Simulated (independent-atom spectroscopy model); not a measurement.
Model calculation of the angle-resolved photoelectron peak ratio of a uniform film on a substrate, with effective attenuation lengths from TPP-2M inelastic mean free paths (nominal band gaps) corrected for elastic scattering by the single-scattering albedo, Dirac-Hartree-Slater cross sections, magic-angle geometry in the dipole approximation. Angles are from the surface normal. Film C (1.95 g/cm³) on MgO (3.58 g/cm³), photon energy 1486.7 eV, peaks C 1s (film) and Mg 1s (substrate).

Attenuation lengths: 2.90 nm for the film peak in the film, 0.650 nm for the substrate peak in the film and 0.545 nm in the substrate.

Question: The model is R = R∞·[1 − exp(−d/(L_f cos θ))]/exp(−d/(L_s cos θ)), with L_f and L_s the lengths of the film and substrate peaks in the film, and R∞ = 0.8415 the ratio of the two bulk signals. How thick is the film?

```tsv
emission angle (°)	film/substrate ratio
0	0.487
10	0.501
20	0.550
30	0.648
40	0.842
45	1.01
50	1.26
55	1.68
```

Answer: d = 0.67 nm. At normal emission 1 − exp(−d/L_f) = 0.206 and exp(−d/L_s) = 0.357, which gives R ≈ 0.487.
